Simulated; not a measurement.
Q: Each is relaxed and computed with HSE06 in a plane-wave PAW code. Which is the only one with a gap?
A) Hf3Si, Fm-3m (Si on 4a, Hf on 4b, Hf on 8c)
B) SiNi3, Cu3Au type
C) SiO2, P3_221 (Si on 3a, O on 6c)
D) Ti3Si, Fm-3m (Si on 4a, Ti on 4b, Ti on 8c)

A: C, SiO2, P3_221 (Si on 3a, O on 6c). SiO2: gap 7.69 eV (indirect); Hf3Si: metal; Ti3Si: metal; SiNi3: metal. Constructed cells (a structure type filled with these elements, in neither database checked): Hf3Si, Fm-3m (Si on 4a, Hf on 4b, Hf on 8c). Standing as an ambient phase not checked: Ti3Si, Fm-3m (Si on 4a, Ti on 4b, Ti on 8c). Began spin-polarised and lost the moments: SiNi3, Cu3Au type. All cells were relaxed under the symmetry of their starts (and spin orders); stability against distortions was not tested throughout. Rows with no word on spin ran without spin polarisation. Spin–orbit coupling is left out wherever it is not named.

Potentials: the later of the program's two PAW sets.
